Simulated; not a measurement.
## Single run: TlAg$_{2}$S$_{2}$

Launch command:

```bash
dft run input.yaml --threads 1 --pin off --max-ram 2560MiB --backend cpu --events-out ev --progress --plain --runs-dir out
```

Input:

```yaml
crystal:
  lattice:
    - [4.062311, 0.0, 0.0]
    - [0.0, 8.050403, 0.0]
    - [-1.948318, 0.0, 6.325263]
  atoms:
    - { symbol: AGx, position: [0.6297, 0.1511, 0.4081] }
    - { symbol: Ag, position: [0.3703, 0.6511, 0.0919] }
    - { symbol: Ag, position: [0.3703, 0.8489, 0.5919] }
    - { symbol: Ag, position: [0.6297, 0.3489, 0.9081] }
    - { symbol: Tl, position: [0.0, 0.0, 0.0] }
    - { symbol: Tl, position: [0.0, 0.5, 0.5] }
    - { symbol: S, position: [0.2014, 0.3705, 0.2338] }
    - { symbol: S, position: [0.7986, 0.8705, 0.2662] }
    - { symbol: S, position: [0.7986, 0.6295, 0.7662] }
    - { symbol: S, position: [0.2014, 0.1295, 0.7338] }
  symmetry: { tolerance: 0.0003 }
kpoints:
  mp_grid: { grid: [5, 3, 3], shift: [0, 0, 0] }
magnetization:
  spin_polarized: false
scf:
  occupations: { method: fermi_dirac }
  max_iter: 75
hamiltonian:
  pseudopotentials: { kind: paw }
  xc: pbe
basis:
  ecutwfc: 420
output:
  forces: true
  stress: true
  eigenvalues: true
```

Origin of the cell: a known structure type with other elements, at an estimated volume, so it need not be a known compound.

Output:

```
Error: YAML parse error: error: line 7 column 17: `AGx` is not an element symbol (H … Og, case-exact)
 --> <input>:7:17
  |
5 |     - [-1.948318, 0.0, 6.325263]
6 |   atoms:
7 |     - { symbol: AGx, position: [0.6297, 0.1511, 0.4081] }
  |                 ^ `AGx` is not an element symbol (H … Og, case-exact)
8 |     - { symbol: Ag, position: [0.3703, 0.6511, 0.0919] }
9 |     - { symbol: Ag, position: [0.3703, 0.8489, 0.5919] }
  |
```

Question: What went wrong?

Answer: It holds an unknown element: `crystal.atoms[0].symbol` typed as AGx. The program refused the input.

Timing: the run behind this (10 atoms in its input) lasted 0.01 s of wall time on one thread (processor not recorded). The program was a development build.
